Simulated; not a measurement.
**Question.** Each is relaxed and computed with PBE in a plane-wave PAW code. Which is the only metal?
(A) SnC, wurtzite
(B) TiAlMo2C2, P6_3/mmc (Mo on 4f, Ti on 2a, Al on 2b, C on 4f)
(C) SiC, wurtzite
(D) Al2O3, corundum

**Answer.** B, TiAlMo2C2, P6_3/mmc (Mo on 4f, Ti on 2a, Al on 2b, C on 4f). TiAlMo2C2: metal; SiC: gap 2.31 eV (indirect); SnC: gap 0.80 eV (direct); Al2O3: gap 5.86 eV (direct). Typed or built starts, not in the databases checked: TiAlMo2C2, P6_3/mmc (Mo on 4f, Ti on 2a, Al on 2b, C on 4f); SnC, wurtzite. All cells were relaxed under the symmetry of their starts (and spin orders); stability against distortions was not tested throughout. Rows with no word on spin ran without spin polarisation. Scalar-relativistic: spin–orbit coupling is off unless named, which matters more the heavier the elements.

Potentials: the earlier of the program's two PAW sets.
